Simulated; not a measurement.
## ErSi and its competing phases

All numbers below come from an electronic-structure code, DFT PBE, scalar-relativistic, plane waves, PAW, and for the lanthanide a 4f-in-core norm-conserving potential. All cells share a 770 eV cutoff and Γ-centred k meshes spaced about 0.3 Å⁻¹ or finer (0.25 for metals, 2π included). No spin polarisation.

The zero of energy is the elements' standard structures at the same level; no fitted shifts are applied.

Temperature and zero-point effects are left out.

The competitors are the elements and 3 reference phases of this chemical system (from databases or known types: Er5Si3, Er5Si4, ErSi), relaxed at the same level; other known phases may be missing.

The candidate was reached from: random cell.

```yaml
crystal:
  lattice:
    - [4.44735, 0.00000, 0.00000]
    - [-2.22368, 3.85152, 0.00000]
    - [0.00000, 0.00000, 5.43741]
  atoms:
    - { symbol: Er, position: [0.33333, 0.66667, 0.25000] }
    - { symbol: Er, position: [0.66667, 0.33333, 0.75000] }
    - { symbol: Si, position: [0.00000, 0.00000, 0.50000] }
    - { symbol: Si, position: [0.00000, 0.00000, 0.00000] }
```

**Question.** Where does it stand against these competitors?

**Answer.** Not the lowest form: another structure of the same formula lies lower. Its formation energy is -0.640 eV/atom. The lowest competing phase at this composition is this:

| phase | space group | source | share of atoms | ΔE_f (eV/atom) |
| --- | --- | --- | --- | --- |
| ErSi | Cmcm (No. 63) | COD | 1.0000 | -0.819 |

The candidate lies 179 meV/atom above this phase. The candidate matches no cell in the subsets of the Crystallography Open Database and the Materials Project at hand. It is metastable at best. Phonons aren't part of this comparison. It has the anti-nickel arsenide type.

The lanthanide is trivalent by construction, without f bands, f moments or other valences. The reference runs of the other elements, and any phases without the lanthanide, used 420 eV, which shifts energies against them by under 10 meV/atom. The lanthanide's reference is the lowest of its hcp, dhcp and fcc cells.
